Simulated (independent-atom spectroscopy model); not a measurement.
## Microprobe k-ratios of Cr₂N

Material: Cr₂N, density 6.55 g/cm³ (from a cell in the Crystallography Open Database). Simulated microprobe data: single-scattering Monte Carlo (8000 tracks, Dirac elastic cross sections, Joy-Luo stopping), k-ratios against notional pure-element standards, absorption on the way out, no fluorescence or Coster-Kronig feeding. H to Be give no line. Absorption of lines under 1 keV comes from tables that are poor there, so their k-ratios are uncertain by tens of per cent; lines near an edge of the matrix are ill-defined too.

Beam 10 keV at normal incidence, take-off angle 52.5°.

| line | mass share (%) | k-ratio | k / mass fraction | escaping fraction | mean depth (nm) |
| --- | --- | --- | --- | --- | --- |
| Cr Kα | 88.1 | 0.845 | 0.96 | 0.99 | 84 |
| N Kα | 11.9 | 0.109 | 0.92 | 0.59 | 150 |

Run: 0.51 s of CPU time on 1 thread of Intel(R) Xeon(R) Processor @ 2.60GHz (shared host), peak memory 0.87 GiB. The time includes the standards where they had not yet been cached.
